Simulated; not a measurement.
Bulk crystal (AcTe) after relaxation:

```xyz
2
Lattice="0.0000 3.7396 3.7396 3.7396 0.0000 3.7396 3.7396 3.7396 0.0000" Properties=species:S:1:pos:R:3 pbc="T T T"
Ac    0.0000    0.0000    0.0000
Te    1.8698    1.8698    1.8698
```

Miller indices refer to the conventional cell of F-43m (No. 216), a = 7.479 Å, b = 7.479 Å, c = 7.479 Å, α = 90.00°, β = 90.00°, γ = 90.00°.

Consider the (100) slab of 6 planes, 9.3 Å thick with 15 Å of vacuum as cut; outer planes Ac (top) and Te (bottom), all atoms relaxed.

These are results of DFT PBE, scalar-relativistic, plane waves, PAW, not measurements. Settings: cutoff 600 eV, Γ-centred mesh 7×7×1 on the computed 6-atom cell, Gaussian smearing of 0.10 eV; no spin polarisation. The cell repeats along c with a dipole correction in the vacuum.

The slab's inner planes relax by over 3 % too, so it holds no bulk-like region.

(1) Estimate the surface energy (mean of both faces).

(2) Estimate the work function.

(3) Give the dipole of the slab along +c, per cell.

(4) The top two planes lie 1.870 Å apart in the bulk. How does relaxation change this?

With no bulk-like middle, the error of these values can't be bounded.

Spin-orbit coupling is left out, which matters for the bands of heavy elements. The zincblende structure is a prototype's; whether AcTe takes it wasn't checked.

Results:

(1) 0.55 J/m².

(2) 2.83 eV (top), 4.99 eV (bottom).

(3) 0.33 e·Å.

(4) The spacing becomes 1.779 Å (-4.9 %).

γ = (E_slab − N·E_bulk)/2A = 1.917 eV / (2 × 27.97 Å²) = 34.3 meV/Å² = 0.55 J/m², with N = 6 atoms. The cut crosses 2 bonds a cell (neighbours within 10 % of the shortest distances), so each costs 0.96 eV on this count. The faces differ by 2.16 eV because the slab carries a dipole: a dipole layer of p per area A shifts the vacuum level by e·p/(ε0·A) = 180.95 V·Å × 0.3342 e·Å / 27.97 Å² = 2.16 eV.

Wall-clock times, where recorded: PBE single point (3 runs, 2 to 6 atoms), 20 s to 4.3 min each; PBE relaxation (6 atoms), 17 min. They ran on 2 threads of Arm Neoverse N1. Launch command: `dft run input.yaml --threads 2 --pin off --max-ram 5632MiB --backend cpu --events-out ev --progress --plain --runs-dir out`. Each time covers all that its run computed. The hosts were shared with other jobs. The program was a development build.
